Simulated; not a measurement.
Ta4Ge3 and its competing phases

Theory: DFT PBE, scalar-relativistic, plane waves, PAW. All cells share a 420 eV cutoff and Γ-centred k meshes spaced about 0.3 Å⁻¹ or finer (0.25 for metals, 2π included). No spin polarisation.

Energies over the elements count from the elements' standard structures at the same level, with no fitted energy shifts.

All energies are static (0 K, no zero-point motion). Spin–orbit coupling, which can matter for Ta, is left out.

The competitors are the elements and 3 reference phases of this chemical system (from databases or known types: Ta3Ge, Ta5Ge3, TaGe2), relaxed at the same level; other known phases may be missing.

The candidate was reached from: a cell proposed by chemical analogy.

```xyz
14
Lattice="-3.9244 3.9244 3.9244 3.9244 -3.9244 3.9244 3.9244 3.9244 -3.9244" Properties=species:S:1:pos:R:3 pbc="T T T"
Ta   -1.3364    1.3364    5.2608
Ta   -0.6258    3.2986    0.6258
Ta    1.3364    5.2608   -1.3364
Ta    3.2986    0.6258   -0.6258
Ta    2.5880    2.5880    2.5880
Ta    5.2608   -1.3364    1.3364
Ta    0.6258   -0.6258    3.2986
Ta    0.6258    0.6258    0.6258
Ge    5.8866    0.9811    0.0000
Ge    0.0000    5.8866    0.9811
Ge    0.9811    0.0000    5.8866
Ge    2.9433    0.0000    1.9622
Ge    0.0000    1.9622    2.9433
Ge    1.9622    2.9433    0.0000
```

The lowest competing mixture at this composition:

```json
{"phase": "TaGe2", "space group": "P6_222 (No. 180)", "source": "COD", "share of atoms": "0.1837", "ΔE_f (eV/atom)": "-0.222"}
{"phase": "Ta5Ge3", "space group": "I4/mcm (No. 140)", "source": "Materials Project", "share of atoms": "0.8163", "ΔE_f (eV/atom)": "-0.365"}
```

Question: What are the hull's energy here, the candidate's formation energy and its margin?

Answer: The hull lies at -0.339 eV/atom, the weighted sum of the last column. The candidate has -0.208 eV/atom, which is 131 meV/atom above it. The candidate matches no cell in the subsets of the Crystallography Open Database and the Materials Project at hand. It is metastable at best. Phonons aren't part of this comparison.
